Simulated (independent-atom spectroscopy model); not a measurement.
Calculated for a thin film: kinematic factor at the mean atomic weight, Rutherford cross section in the laboratory frame with L'Ecuyer screening, area = atoms × cross section. Energy loss, isotope splitting and nuclear resonances are left out, resolution is ideal, and atoms about as light as the ion give no peak. Conditions: 2 MeV ⁴He ions, scattering angle 160°.

Task: Which composition gives this spectrum?

| energy (keV) | relative intensity |
| --- | --- |
| 1577 | 53.6 |
| 1715 | 28.8 |
| 1790 | 100.0 |

In this model the signal per atom, relative to the largest, is 0.268 for the peak at 1577, 0.577 for the peak at 1715, 1.00 for the peak at 1790.

A. Ce₂Zn₅Ru₂
B. Ce₂Zn₆Ru
C. Ce₂Zn₄Ru
D. Ce₂Zn₈Ru

Result: C. Assignments: 1577 Zn, 1715 Ru, 1790 Ce. Intensity over signal per atom gives Zn 53.6/0.268 ≈ 200, Ru 28.8/0.577 ≈ 50, Ce 100.0/1.00 ≈ 100, in the ratio 4 : 1 : 2.
